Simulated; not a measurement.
W (bcc (W type)), relaxed and computed with several functionals (plane waves, PAW).

| functional | a (Å) | B₀ by P(V) fit (GPa) |
|---|---|---|
| PBE | … | … |
| r²SCAN | 3.169 | 319 |
| PBEsol | 3.155 | 324 |
| LDA | 3.136 | 335 |

Question: What belongs in the gaps?

Answer: 
- PBE, a (Å): 3.184
- PBE, B₀ by P(V) fit (GPa): 304

All cells were relaxed under the symmetry of their starts (and spin orders); stability against distortions was not tested throughout. Rows with no word on spin ran without spin polarisation. Spin–orbit coupling is left out wherever it is not named.

Potentials: the earlier of the program's two PAW sets. The files were generated under PBE; for other functionals the program regenerates the frozen cores, and for LDA and PBEsol the local potential too.

The program is a plane-wave DFT code.
